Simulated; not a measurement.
GaCl$_{3}$:
```
CELL_PARAMETERS angstrom
     -6.52571     0.00000     0.00000
     -3.26167    -1.96435    -5.55290
     -3.26244    -5.80279     0.00000
ATOMIC_POSITIONS crystal
  Ga 0.33713 0.09190 0.23360
  Ga 0.66287 0.90810 0.76640
  Cl 0.74662 0.99987 0.00021
  Cl 0.25338 0.00013 0.99979
  Cl 0.70228 0.17871 0.41712
  Cl 0.29772 0.82129 0.58288
  Cl 0.82475 0.54021 0.81002
  Cl 0.17525 0.45979 0.18998
```

Relaxed with LDA. Special points in fractions of this cell's reciprocal vectors: Γ (0.000, 0.000, 0.000); X (0.500, 0.000, 0.000); Y (0.000, 0.500, 0.000); Z (0.000, 0.000, 0.500); R (0.500, 0.500, 0.500); T (0.000, 0.500, 0.500); U (0.500, 0.000, 0.500); V (0.500, 0.500, 0.000).

Problem. List the band energies nearest the valence-band maximum at these points for LDA in a plane-wave PAW code.

Solution. In eV from the valence-band maximum; about four levels below and three above (degenerate sets whole), none deeper than 8.9 eV; points with the same levels are listed once.

```tsv
k	below	above
Γ	-0.43 -0.21 -0.14 0.00	3.83 4.14 5.67
X	-0.45 -0.40 -0.32 -0.18	4.53 4.72 5.92
Y	-0.41 -0.39 -0.24 -0.18	4.32 4.62 5.99
Z	-0.68 -0.50 -0.25 -0.10	4.57 4.61 6.63
R	-0.45 -0.39 -0.32 -0.18	4.53 4.72 5.92
T	-0.62 -0.35 -0.22 -0.09	4.70 4.84 6.68
U	-0.58 -0.47 -0.31 -0.30	4.70 4.91 5.97
V	-0.58 -0.47 -0.31 -0.30	4.70 4.91 5.98
```

Space group C2/m. The first step of the workflow began from a Materials Project structure, measured or hypothetical; the Crystallography Open Database files this formula in space group No. 12, but the cells were not matched. Its standing as an ambient phase is unchecked. The LDA relaxation kept the symmetry of its start; whether a distortion lowers the energy is not shown. A crystal of weakly bound molecules computed without a dispersion correction: the cell and the soft elastic constants depend strongly on that. Point labels and valley counts follow the cell and symmetry of the run, lower than the named group. Spin–orbit coupling is left out wherever it is not named.

Potentials: the earlier of the program's two PAW sets. The files were generated under PBE; for other functionals the program regenerates the frozen cores, and for LDA and PBEsol the local potential too.
